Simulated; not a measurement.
Computed properties of AlNi

AlNi:
```yaml
crystal:
  lattice:
    - [0.00000, 2.40295, 2.40295]
    - [2.40295, 0.00000, 2.40295]
    - [2.40295, 2.40295, 0.00000]
  atoms:
    - { symbol: Ni, position: [0.00000, 0.00000, 0.00000] }
    - { symbol: Al, position: [0.50000, 0.50000, 0.50000] }
```

Space group Fm-3m (No. 225), rock salt; conventional cell a = b = c = 4.806 Å, α = β = γ = 90.00°.

Method: DFT-r²SCAN with PAW potentials. The cell and atoms are relaxed at this level. Other levels are named where they apply.

Cell and energy:

- Volume per atom: 13.88 Å³
- Density: 5.13 g/cm³
- Formation energy from the elements (no fitted shifts): 62 meV/atom

Electronic structure:

* **Electronic character**: metallic (no gap)
* **Density of states at the Fermi level**: 0.34 states/eV per atom (mean over ±0.08 eV)

Magnetism:

* **Magnetic order**: non-magnetic (starting moments vanished)

Mechanics:

Bulk modulus (Birch–Murnaghan fit): 120 GPa
Pressure derivative B′: 4.3
Elastic constants (relaxed ions, GPa): C11 = 249, C12 = 55.2, C44 = -32.8
Mechanical stability: unstable (C has a negative eigenvalue)

Charges:

Bader charges: Ni -1.59, Al +1.59 e

The start of the workflow was typed in or built on a structure type; neither database checked (COD, Materials Project) lists it. It is not the phase usual at ambient conditions (space group No. 221). The r²SCAN relaxation kept the symmetry of its start. The workflow began spin-polarised and lost its moments. As this level gives no gap, shear constants depend on the k-mesh and smearing (Fermi–Dirac, 0.1 eV here). The references are the lowest solids computed at this level, not always the standard phases.

Potentials: the later of the program's two PAW sets.
